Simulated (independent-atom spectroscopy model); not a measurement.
## HfAlCo: X-ray fluorescence

Material: HfAlCo, density 9.59 g/cm³ (from a DFT-relaxed cell). Calculated with the Sherman equation for a thick sample under monochromatic light: primary fluorescence only, ideal detector. Only a fixed set of main lines is modelled (Kα, Kβ; from Sc Lℓ, Lη, Lα, Lβ1-4,6,15, Lγ1-3; from Gd Mα and Mβ, which are rough), and Siegbahn partners within 80 eV are merged at their weighted mean. Lines under 1 keV or 0.3 % are left out.

Conditions: 40 keV photons, incidence 90°, take-off 30° from the surface.

```
energy (keV)  assignment  relative intensity  depth (μm)
       1.645    Hf Mα1,2                 2.1        0.28
       1.699       Hf Mβ                0.47        0.20
       6.925    Co Kα1,2                61.3         2.9
       6.960       Hf Lℓ                 5.0         3.0
       7.649    Co Kβ1,3                10.6         3.7
       7.893    Hf Lα1,2               100.0         2.7
       8.139       Hf Lη                 1.9         2.9
       8.905      Hf Lβ4                26.9         3.6
       9.023      Hf Lβ6                 1.5         3.7
       9.023      Hf Lβ1                92.8         3.7
       9.163      Hf Lβ3                37.2         3.9
       9.346   Hf Lβ2,15                26.3         4.1
      10.516      Hf Lγ1                13.2         2.9
      10.866    Hf Lγ2,3                10.6         2.5
```

The depth is the 1/e sampling depth of each line in this geometry.

No peak is listed for Al: its lines are not excited, lie outside the range or fall under the cut.
